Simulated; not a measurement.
Yb:
```cif
data_Yb
_chemical_formula_sum 'Yb1'
_space_group_name_H-M_alt 'P 1'
_space_group_IT_number 1
_cell_length_a 3.67632
_cell_length_b 3.67632
_cell_length_c 3.67632
_cell_angle_alpha 60.000
_cell_angle_beta 60.000
_cell_angle_gamma 60.000
loop_
_space_group_symop_operation_xyz
  'x, y, z'
loop_
_atom_site_label
_atom_site_type_symbol
_atom_site_fract_x
_atom_site_fract_y
_atom_site_fract_z
_atom_site_occupancy
Yb1 Yb 0.00000 0.00000 0.00000 1
```

DFT-r²SCAN with PAW potentials gives no gap without spin–orbit coupling.

What happens when spin–orbit coupling is switched on?

A gap of about 0.08 eV opens (the smaller of those on the k-mesh and on the standard path; no search for the edges was made).

Space group Fm-3m (fcc (Cu type)). The r²SCAN relaxation kept the symmetry of its start. The workflow began spin-polarised and lost its moments. The volume moved by -15 % from the start of the relaxation. The 4f shell is in the valence. No Hubbard U is applied.

Potentials: the later of the program's two PAW sets.
